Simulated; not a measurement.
CeO$_{2}$:
```yaml
crystal:
  lattice:
    - [0.00000, 2.67933, 2.67933]
    - [2.67933, 0.00000, 2.67933]
    - [2.67933, 2.67933, 0.00000]
  atoms:
    - { symbol: Ce, position: [0.00000, 0.00000, 0.00000] }
    - { symbol: O, position: [0.25000, 0.25000, 0.25000] }
    - { symbol: O, position: [0.75000, 0.75000, 0.75000] }
```

Relaxed with LDA. Special points in fractions of this cell's reciprocal vectors: Γ (0.000, 0.000, 0.000); X (0.500, 0.000, 0.500); U (0.625, 0.250, 0.625); K (0.375, 0.375, 0.750); L (0.500, 0.500, 0.500); W (0.500, 0.250, 0.750).

Task: List the band energies nearest the valence-band maximum at these points for DFT-LDA with PAW potentials.

Result: In eV from the valence-band maximum; about four levels below and three above (degenerate sets whole), none deeper than 8.9 eV; points with the same levels are listed once.

```
k                                below           above
-  -----------------------------------  --------------
Γ  -4.13 -4.13 -4.13 -0.70 -0.70 -0.70  2.36 2.36 2.36
X        -1.21 -1.21 -0.90 -0.90 -0.71  2.04 2.19 2.19
U              -1.56 -1.34 -0.85 -0.36  2.11 2.22 2.23
L              -1.33 -1.30 -0.85 -0.85  2.02 2.22 2.22
W              -1.12 -1.12 -0.83 -0.77  2.10 2.24 2.24
```

Space group Fm-3m (fluorite). The LDA relaxation kept the symmetry of its start; phonons on a q-mesh show no instability. The run is not spin-polarised. The 4f shell is in the valence. No Hubbard U is applied. Scalar-relativistic: spin–orbit coupling is off unless named, which matters more the heavier the elements.

Potentials: the later of the program's two PAW sets.
